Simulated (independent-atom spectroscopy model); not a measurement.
**NdCoGe: X-ray fluorescence**

Material: NdCoGe, density 7.876 g/cm³ (from a cell in the Crystallography Open Database). Calculated with the Sherman equation for a thick sample under monochromatic light: primary fluorescence only, ideal detector. Only a fixed set of main lines is modelled (Kα, Kβ; from Sc Lℓ, Lη, Lα, Lβ1-4,6,15, Lγ1-3; from Gd Mα and Mβ, which are rough), and Siegbahn partners within 80 eV are merged at their weighted mean. Lines under 1 keV or 0.3 % are left out.

Conditions: 12 keV photons, incidence 45°, take-off 45° from the surface.

```
energy (keV)  assignment  relative intensity  depth (μm)
       4.633       Nd Lℓ                0.54         2.0
       5.228    Nd Lα1,2                16.8         2.4
       5.722      Nd Lβ1                11.0         2.8
       5.723      Nd Lβ4                 1.6         2.8
       5.829      Nd Lβ3                 2.5         2.9
       6.090   Nd Lβ2,15                 3.5         3.0
       6.604      Nd Lγ1                 1.5         2.2
       6.894    Nd Lγ2,3                0.69         2.0
       6.925    Co Kα1,2                29.2         2.0
       7.649    Co Kβ1,3                 4.3         2.2
       9.876    Ge Kα1,2               100.0         2.8
      10.980    Ge Kβ1,3                16.6         3.3
      11.101      Ge Kβ2                0.37         3.3
```

The depth is the 1/e sampling depth of each line in this geometry.
